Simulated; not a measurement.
Rigid (110) slab of YbPb, space group P4/mmm (No. 123):

```yaml
crystal:
  lattice:
    - [4.52986, 0.00000, 0.00000]
    - [0.00000, 5.08910, 0.00000]
    - [0.00000, 0.00000, 22.08910]
  atoms:
    - { symbol: Yb, position: [0.00000, 0.50000, 0.38481] }
    - { symbol: Pb, position: [0.50000, 0.00000, 0.38481] }
    - { symbol: Yb, position: [0.00000, 0.00000, 0.50245] }
    - { symbol: Pb, position: [0.50000, 0.50000, 0.50245] }
    - { symbol: Yb, position: [0.00000, 0.50000, 0.62036] }
    - { symbol: Pb, position: [0.50000, 0.00000, 0.61985] }
```

Method: DFT PBE, scalar-relativistic, plane waves, PAW. Cutoff 420 eV; k points 7×6×1 on the computed 7-atom cell (Γ-centred); Gaussian smearing, width 0.10 eV; no spin polarisation. The cell repeats along c with a dipole correction in the vacuum.

An adatom of Li is held over the places (i/4, j/4) of the 1×1 surface cell, counted from the highest atom (Yb), and only its height relaxes; one adatom per 23.1 Å².

**Question.** Among these places, where is the adatom most and least stable, and how far apart in energy?

**Answer.** Lowest at (i, j) = (0, 2); highest at (0, 0), 0.90 eV above. All energies in eV:

```csv
i,j=0,j=1,j=2,j=3
0,0.90,0.63,0.00,0.63
1,0.69,0.42,0.19,0.42
2,0.27,0.23,0.25,0.23
3,0.69,0.42,0.19,0.42
```

Heights over the highest slab atom in Å:

```csv
i,j=0,j=1,j=2,j=3
0,3.23,2.71,1.86,2.71
1,2.84,2.50,2.41,2.50
2,2.20,2.42,2.66,2.42
3,2.84,2.50,2.41,2.50
```

The slab is thin and held rigid, with forces of up to 0.5 eV/Å left on its atoms, so relaxing it could reorder the places.

Without spin polarisation weakly bound places lie too high for an open-shell atom.

Spin-orbit coupling is left out, which matters for the bands of heavy elements. Without a Hubbard U the f levels lie too near the Fermi level, so gaps, band edges and the localisation of f electrons are unreliable. The CuAu structure is a prototype's; whether YbPb takes it wasn't checked.

Wall time of the runs, where recorded: PBE cell relaxation (2 atoms), 20 s; PBE relaxation (10 runs, 6 to 7 atoms), 53 s to 2.6 min each. They ran on 4 threads of Arm Neoverse V1. Launch command: `dft run input.yaml --threads 4 --pin off --max-ram 10240MiB --backend cpu --events-out ev --progress --plain --runs-dir out`. This isn't a like-for-like benchmark. The hosts were shared, and the program was a development build.
